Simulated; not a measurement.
Mg$_{2}$Si (antifluorite type, space group Fm-3m)

```
CELL_PARAMETERS angstrom
      0.00000     3.16274     3.16274
      3.16274     0.00000     3.16274
      3.16274     3.16274     0.00000
ATOMIC_POSITIONS crystal
  Si 0.00000 0.00000 0.00000
  Mg 0.25000 0.25000 0.25000
  Mg 0.75000 0.75000 0.75000
```

In each cell atom 2 (Mg, nearest neighbour Si at 2.739 Å; its periodic images, 4.5 Å or more away, move with it) moves by s·(0.707, 0.707, 0.000) (along Cartesian [110]), the rest being held.

The numbers are results of PBEsol (plane waves to 420 eV, PAW, scalar-relativistic), not measurements. k mesh 10×10×10 (Γ-centred), Fermi-Dirac smearing 0.05 eV. The energy includes the smearing's −TS. As the smearing reaches across the gap at some points, energies and forces of such displacements shift with the k mesh and the smearing. Mg2Si was relaxed with its symmetry unable to fall. The PAW data are the program's earlier set. ΔE is measured from the undisplaced structure. The last digit holds for this mesh only.

```
s (Å)   ΔE (meV/cell)
------  -------------
-0.550          704.5
-0.440          438.0
-0.330          240.7
-0.220          105.2
-0.110           26.0
0.000             0.0
0.110            26.0
0.220           105.2
0.330           240.7
0.440           438.0
0.550           704.5
```

Task: What force constant k = d²E/ds² at s = 0 does the table give?

Result: 4.3 eV/Å². It is the second difference of the nearest points, corrected with the next pair.

Task: With k = 4.29 eV/Å² from the forces, is the well harmonic out to s = 0.550 Å?

Result: ½ks² = 648 meV/cell against the computed 705 meV/cell, so the well is stiffer than harmonic there.

(A displaced cell: forces are minus the slopes of the energy, force constants its curvatures, and phonons follow from these.)
